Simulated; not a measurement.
# RaMg₂ in the MoSi2-type structure

The computed numbers are results of PBEsol, scalar-relativistic (no spin polarisation) in a plane-wave PAW code at 600 eV, 10×10×10 k-mesh, Gaussian smearing of 0.05 eV; PAW files: the program's generated set soft_2.

```yaml
crystal:
  lattice:
    - [-2.03526, 2.03526, 6.42727]
    - [2.03526, -2.03526, 6.42727]
    - [2.03526, 2.03526, -6.42727]
  atoms:
    - { symbol: Ra, position: [0.00000, 0.00000, 0.00000] }
    - { symbol: Mg, position: [0.30195, 0.30195, 0.00000] }
    - { symbol: Mg, position: [0.69805, 0.69805, 0.00000] }
```

The cell came from substitution into a structure type; no database entry of this phase was matched, which doesn't show that none exists.

The cell is relaxed to zero pressure at this level.

The cell has space group I4/mmm (read at 0.01 Å). In it the stress is 0.04, 0.04, 0.00, 0.00, 0.00, 0.00 GPa and the largest force component 0.003 eV/Å. Each change below starts from this cell, without further relaxation. Stress is in GPa, positive in compression, in the order xx, yy, zz, yz, xz, xy; energies are counted from the cell above and are free energies with the smearing's entropy, which match forces and stress in a metal.

Problem. One atom was moved along a Cartesian axis, and these forces appeared. Which atom, and about how far?
```tsv
atom	Fx (eV/Å)	Fy	Fz
Ra1	0.000	-0.108	0.000
Mg2	0.000	0.054	-0.008
Mg3	0.000	0.054	0.008
```

Solution. Atom 1 (Ra) is moved by 0.08 Å along y; the energy changes by 4.3 meV per cell.

Problem. What stress follows from an engineering strain of -1 % in xy, atoms carried along?

Solution. 0.04, 0.04, 0.01, 0.00, 0.00, 0.12 GPa; the energy changes by 0.4 meV per cell.
The change of the stress over the strain gives a clamped-atom stiffness of about 12.4 GPa for this component.

No spin–orbit coupling, a notable omission for heavy elements.

Timing: 3 timed runs behind this (PBEsol single point; inputs of 3 atoms) took 12 to 22 s of wall time each, on 4 threads (processor not recorded). The program was a development build.
